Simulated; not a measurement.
**HfC: stiffness from a series of strains**

```
CELL_PARAMETERS angstrom
0.00000 2.32500 2.32500
2.32500 0.00000 2.32500
2.32500 2.32500 0.00000
ATOMIC_POSITIONS crystal
Hf 0.50000 0.50000 0.50000
C 0.00000 0.00000 0.00000
```

Atoms are numbered in the order listed.

The cell comes from COD entry 1539502, which wasn't checked; take it as a given geometry.

Spin–orbit coupling is left out, though it moves levels of the heavy atoms by tenths of an eV or more.

Method: DFT, PBEsol, all-electron LAPW, scalar-relativistic.

Numerical set-up: a Γ-centred 15×15×15 k mesh, Fermi–Dirac smearing of 0.05 eV, basis error target 1 meV/atom, no spin polarisation.

The strain is applied along the Cartesian axes of the cell as listed (the other components stay zero). Fractional coordinates are held (clamped ions).

σ is the change of stress from the unstrained cell, whose pressure is -6.51 GPa (positive in compression); in σ tension is positive, so slopes are stress–strain coefficients at that pressure. In a metal the k mesh adds noise.

Only quantities that a quadratic follows smoothly over the whole series are listed; rougher ones are left out.

```tsv
εzz	σzz (GPa)	σxx (GPa)
-0.0300	-16.85	-3.02
-0.0200	-10.57	-2.01
0.0000	0.00	0.00
0.0100	4.45	0.96
0.0200	8.44	1.86
0.0300	12.01	2.70
```

Fit the series and read off the stiffness at zero strain.

Least-squares fits y = p0 + p1 x + p2 x² to the rows give σzz (GPa): p1 = 479, p2 = -2700; σxx (GPa): p1 = 95.8, p2 = -190. So C11 = 479 GPa and C12 = 96 GPa, which gives B = (C11 + 2 C12)/3 = 224 GPa.

One run, at εzz = -0.0100, is withheld. Predict its row.

The fits give -5.08, -0.97; the run gave -4.97, -0.99.

Timing: 7 timed runs behind this (inputs of 2 atoms) took 28 to 80 s of wall time each (median 71 s), on one thread of Arm Neoverse V1 or Arm Neoverse V2. Launch command: `dft run input.yaml --threads 1 --pin off --max-ram 3072MiB --backend cpu --events-out ev --progress --plain --runs-dir out`. The hosts were shared with other jobs. The program was a development build.
